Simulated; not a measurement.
ZrSnTe (space group P4/nmm)

```
ZrSnTe
1.0
    4.01242     0.00000     0.00000
    0.00000     4.01242     0.00000
    0.00000     0.00000     8.61740
Zr Sn Te
2 2 2
Direct
  0.50000   0.00000   0.26446
  0.00000   0.50000   0.73554
  0.00000   0.00000   0.00000
  0.50000   0.50000   0.00000
  0.50000   0.00000   0.61850
  0.00000   0.50000   0.38150
```

The slice is a (001) plane (indices of the conventional cell) through the point (0.500, 0.500, 0.000) (fractional), spanned by u = [100] and v = [010] in vectors of this cell: u (4.01 Å) and v (4.01 Å, at 90° to u). It covers one period; positions are fractions (u, v).

All values below come from LDA (plane waves to 420 eV, PAW, scalar-relativistic). k mesh 12×12×6. Near the nuclei the fields are pseudised (PAW); where an atom keeps semicore shells as valence, they peak there. At this level the bands of ZrSnTe touch or barely overlap. Spin-orbit coupling is left out, though Te is heavy. This structure of ZrSnTe comes from the Materials Project and wasn't matched to a measured cell, so whether it has been observed is unchecked. ZrSnTe is run without spin polarisation. ZrSnTe was relaxed with its symmetry unable to fall.

What is the ELF at the midpoint of the shortest Sn–Sn line in this plane (2.84 Å)?

0.44.

What is the valence density on the shortest Sn–Sn line in this plane (2.84 Å), at its midpoint?

0.31 e/Å³.

Predict the map of the electrostatic potential energy of an electron, from the cell's mean on the slice.


```tsv
v \ u	0.00	0.12	0.25	0.38	0.50	0.62	0.75	0.88
0.88	x	x	<-2.0	4.4	5.0	4.4	<-2.0	x
0.75	<-2.0	<-2.0	1.4	<-2.0	<-2.0	<-2.0	1.4	<-2.0
0.62	5.0	4.4	<-2.0	x	x	x	<-2.0	4.4
0.50	6.7	5.0	<-2.0	x	x	x	<-2.0	5.0
0.38	5.0	4.4	<-2.0	x	x	x	<-2.0	4.4
0.25	<-2.0	<-2.0	1.4	<-2.0	<-2.0	<-2.0	1.4	<-2.0
0.12	x	x	<-2.0	4.4	5.0	4.4	<-2.0	x
0.00	x	x	<-2.0	5.0	6.7	5.0	<-2.0	x
```

Values: electrostatic potential energy of an electron, from the cell's mean, in eV. Points within 1 Å of a nucleus are blanked (x), as the pseudised field means little there. Values under -2 eV are set to -2. The zero, the cell's mean, hangs on the PAW cores.
